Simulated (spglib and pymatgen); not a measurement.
**ZrSiTe in P4/nmm**

Space group P4/nmm, origin choice 1 (No. 129); a = 3.691 Å, b = 3.691 Å, c = 10.145 Å, α = 90.00°, β = 90.00°, γ = 90.00°

```json
[
 {"atom": "Zr", "site": "2c", "symmetry": "4mm", "x": "0.0000", "y": "0.5000", "z": "0.2899"},
 {"atom": "Si", "site": "2b", "symmetry": "-4m2", "x": "0.5000", "y": "0.5000", "z": "0.5000"},
 {"atom": "Te", "site": "2c", "symmetry": "4mm", "x": "0.5000", "y": "0.0000", "z": "0.1556"}
]
```

Generate every atomic position in the conventional cell.

6 atoms, in fractional coordinates:

```
atom       x       y       z
----  ------  ------  ------
Zr    0.0000  0.5000  0.2899
Zr    0.5000  0.0000  0.7101
Si    0.0000  0.0000  0.5000
Si    0.5000  0.5000  0.5000
Te    0.0000  0.5000  0.8444
Te    0.5000  0.0000  0.1556
```

Coordinates from mp-19917 of the Materials Project (computed, not measured). (spglib and pymatgen; tolerance 0.01 Å.)
